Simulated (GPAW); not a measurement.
Cost and result for the net moment per atom of Fe3Si

The structure is tetragonal, space group P4/mmm (No. 123). Conventional cell: a = 2.836 Å, b = 2.836 Å, c = 5.507 Å, α = 90.00°, β = 90.00°, γ = 90.00°. Around Fe (site symmetry 4mm) lie 4 Si at 2.41 Å and 5 Fe at 2.46 to 2.67 Å. Fe (site symmetry 4/mmm) is surrounded by 8 Fe at 2.46 Å and 2 Si at 2.75 Å. Around Si (site symmetry 4/mmm) lie 10 Fe at 2.41 to 2.75 Å.

Measurements of this composition are mostly on another form, of space group No. 225.

```tsv
rung	level	program and potentials	cutoff (eV)	k mesh	smearing	task	core time	chip	net moment per atom (μB)	notes
GGA	PBEsol	GPAW, PAW data sets generated for this functional	600	9 × 9 × 5	fermi-dirac 0.05	single point	3.3 min	Arm Neoverse V1	1.24	-
LDA	LDA	GPAW, the program's PAW data sets (release 1.2.1) made for this functional	600	8 × 8 × 4	fermi-dirac 0.05	band structure	3.4 min	Arm Neoverse V2	1.14	-
GGA	PBEsol	GPAW, PAW data sets generated for this functional	600	7 × 7 × 4	fermi-dirac 0.05	band structure	4 min	Arm Neoverse V1	(a)	-
GGA + U (1 eV)	PBEsol+U (Fe d U = 1 eV)	GPAW, PAW data sets generated for this functional	600	7 × 7 × 4	fermi-dirac 0.05	band structure	4.1 min	Arm Neoverse V1	1.44	-
GGA + U (2 eV)	PBEsol+U (Fe d U = 2 eV)	GPAW, PAW data sets generated for this functional	600	7 × 7 × 4	fermi-dirac 0.05	band structure	4.1 min	Arm Neoverse V1	1.70	-
GGA + U (3 eV)	PBEsol+U (Fe d U = 3 eV)	GPAW, PAW data sets generated for this functional	600	7 × 7 × 4	fermi-dirac 0.05	band structure	4.2 min	Arm Neoverse V1	1.92	-
GGA + U (4 eV)	PBEsol+U (Fe d U = 4 eV)	GPAW, PAW data sets generated for this functional	600	7 × 7 × 4	fermi-dirac 0.05	band structure	4.7 min	Arm Neoverse V1	2.05	-
GGA	PBEsol	GPAW, PAW data sets generated for this functional	600	8 × 8 × 4	fermi-dirac 0.05	band structure	4.8 min	Arm Neoverse V1	1.24	-
```

Times are single runs on shared hosts and different chips, so they are rough; meshes, cutoffs and the tasks' sizes weigh on the time. All rows: collinear spin, ferromagnetic start. Smearing widths are in eV. For a metal such meshes aren't converged. Meshes differ between rows, which moves values too. Meshes are those of the run's cell of 4 atoms unless a note names another. A magnetic state is the one that its parallel start led to; the crystal's real order can differ. Runs on faulty files, with rough fits or with known faults for this quantity aren't shown. PBE isn't shown for this crystal. No row holds spin-orbit coupling.

Problem. Estimate the value left out from the other rows.

Solution. (a) 1.25 μB.
